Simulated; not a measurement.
SmB₆:
```
SmB6
1.0
    4.14567     0.00000     0.00000
    0.00000     4.14567     0.00000
    0.00000     0.00000     4.14567
Sm B
1 6
Direct
  0.00000   0.00000   0.00000
  0.20109   0.50000   0.50000
  0.79891   0.50000   0.50000
  0.50000   0.20109   0.50000
  0.50000   0.79891   0.50000
  0.50000   0.50000   0.20109
  0.50000   0.50000   0.79891
```
The run started spin-polarised and ended ferromagnetic.

Relaxed with r²SCAN. Special points in fractions of this cell's reciprocal vectors: Γ (0.000, 0.000, 0.000); X (0.000, 0.500, 0.000); M (0.500, 0.500, 0.000); R (0.500, 0.500, 0.500).

Question: List the band energies nearest the Fermi level at these points for DFT-r²SCAN with PAW potentials.

Answer: In eV from the Fermi level; about four levels below and three above (degenerate sets whole), none deeper than 8.9 eV; points with the same levels are listed once.

```json
[
 {"k": "Γ ↑", "below": "-1.40 -1.40 -1.40 -1.40 -1.40 -0.32 -0.32", "above": "0.02 0.69 2.18 2.19 2.19"},
 {"k": "X ↑", "below": "-1.09 -1.09 -0.41 -0.25", "above": "0.05 1.04 2.34"},
 {"k": "M ↑", "below": "-1.10 -1.09 -0.48 -0.38 -0.09", "above": "0.79 2.80 2.81"},
 {"k": "R ↑", "below": "-1.22 -1.22 -0.40 -0.40 -0.07", "above": "0.59 4.80 4.80"},
 {"k": "Γ ↓", "below": "-6.79 -6.79 -1.33 -1.33 -1.33", "above": "1.56 1.56 1.57"},
 {"k": "X ↓", "below": "-3.23 -3.23 -2.83 -1.29 -0.96", "above": "2.68 2.69 3.99"},
 {"k": "M ↓", "below": "-3.97 -3.96 -2.51 -2.51", "above": "2.47 2.49 3.86"},
 {"k": "R ↓", "below": "-4.84 -4.84 -4.84 -2.04 -2.04 -2.04", "above": "3.20 4.43 4.58 4.58"}
]
```

Space group Pm-3m. The first step of the workflow began from a Materials Project structure, measured or hypothetical; the Crystallography Open Database files this formula in space group No. 221, but the cells were not matched. Its standing as an ambient phase is unchecked. The cell was relaxed with r²SCAN under the symmetry of its start; its stability against distortions is not shown here. The final state is ferromagnetic, the only order run, not a proven ground state. The cell computed holds one magnetic atom, so no antiferromagnetic order was within reach. Caveat: open 4f shells can settle in a state that is not the lowest. Here the electrons settled in a state of lower symmetry than the cubic cell, which splits levels at Γ that cubic symmetry would keep threefold. Other orbital occupations within this spin state were not tried. No Hubbard U is applied. Scalar-relativistic: spin–orbit coupling is off unless named, which matters more the heavier the elements.

Potentials: the later of the program's two PAW sets.
